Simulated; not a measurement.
BeSe:
```xyz
2
Lattice="0.0000 2.5809 2.5809 2.5809 0.0000 2.5809 2.5809 2.5809 0.0000" Properties=species:S:1:pos:R:3 pbc="T T T"
Se     3.8714     3.8714     3.8714
Be     0.0000     0.0000     0.0000
```

r²SCAN in a plane-wave PAW code gives a gap of 3.12 eV without spin–orbit coupling, maximum at Γ, minimum at X.

Question: What happens when spin–orbit coupling is switched on?

Answer: The gap decreases by 0.14 eV, to 2.98 eV; maximum at Γ, minimum at X.

Question: How large is the spin–orbit splitting of the valence top at Γ?

Answer: The fourfold level lies 0.43 eV above the split-off pair.

Question: Give the electron effective mass with spin–orbit coupling.

Answer: 0.27, 0.27, 0.84 mₑ (principal values).

Question: Give the hole effective mass with spin–orbit coupling, band 1 of 2 at the edge.

Answer: 0.47 along [100], 0.88 along [110], 1.1 along [111] (mₑ).

Question: Give the hole effective mass with spin–orbit coupling, band 2 of 2 at the edge.

Answer: 0.29 along [100], 0.22 along [110], 0.21 along [111] (mₑ).

Space group F-43m (zinc blende). Symmetry was held in the r²SCAN relaxation; phonons on a q-mesh show no instability.

Potentials: the later of the program's two PAW sets.
